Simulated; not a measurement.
Zr2CO2:
```xyz
5
Lattice="3.3070 0.0000 0.0000 -1.6535 2.8640 0.0000 0.0000 0.0000 36.0000" Properties=species:S:1:pos:R:3 pbc="T T F"
O      0.0000     1.9093    15.6829
Zr     1.6535     0.9547    16.6019
C      0.0000     0.0000    18.0000
Zr     0.0000     1.9093    19.3981
O      1.6535     0.9547    20.3171
```
Free-standing layer in the xy plane with vacuum along z and no interaction between images.

Relaxed with PBE. Special points in fractions of this cell's reciprocal vectors: Γ (0.000, 0.000, 0.000); M (0.500, 0.000, 0.000); K (0.333, 0.333, 0.000).

Task: List the band energies nearest the valence-band maximum at these points for PBE in a plane-wave PAW code.

Result: In eV from the valence-band maximum; about four levels below and three above (degenerate sets whole), none deeper than 8.9 eV; points with the same levels are listed once.

| k | below | above |
|---|---|---|
| Γ | -4.14 -1.18 0.00 0.00 | 1.83 1.83 2.26 |
| M | -3.45 -2.80 -1.33 -1.02 | 0.97 3.16 3.91 |
| K | -3.64 -3.64 -2.27 -2.23 -2.23 | 2.13 3.04 3.04 |

Space group P-3m1 (M2XT2 MXene (fcc sites)-type). The layer was typed in or built on a layer type; whether it exists free-standing was not checked. The PBE relaxation kept the symmetry of its start; its stability against distortions is not shown here. The run is not spin-polarised. Spin–orbit coupling is left out wherever it is not named.

Potentials: the later of the program's two PAW sets.
